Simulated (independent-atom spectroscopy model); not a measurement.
Simulated: angle-resolved photoelectron peak ratio of a uniform film on a substrate, with effective attenuation lengths from TPP-2M inelastic mean free paths (nominal band gaps) corrected for elastic scattering by the single-scattering albedo, Dirac-Hartree-Slater cross sections, magic-angle geometry in the dipole approximation. Angles are from the surface normal. Film Ir (22.22 g/cm³) on SiC (3.21 g/cm³), photon energy 1253.6 eV, peaks Ir 4d5/2 (film) and C 1s (substrate).

Attenuation lengths: 0.853 nm for the film peak in the film, 0.860 nm for the substrate peak in the film and 1.93 nm in the substrate.

Question: The model is R = R∞·[1 − exp(−d/(L_f cos θ))]/exp(−d/(L_s cos θ)), with L_f and L_s the lengths of the film and substrate peaks in the film, and R∞ = 5.733 the ratio of the two bulk signals. How thick is the film?

```tsv
emission angle (°)	film/substrate ratio
0	2.80
10	2.85
20	3.02
30	3.34
40	3.90
45	4.32
50	4.90
55	5.72
```

Answer: d = 0.34 nm. At normal emission 1 − exp(−d/L_f) = 0.329 and exp(−d/L_s) = 0.674, which gives R ≈ 2.80.
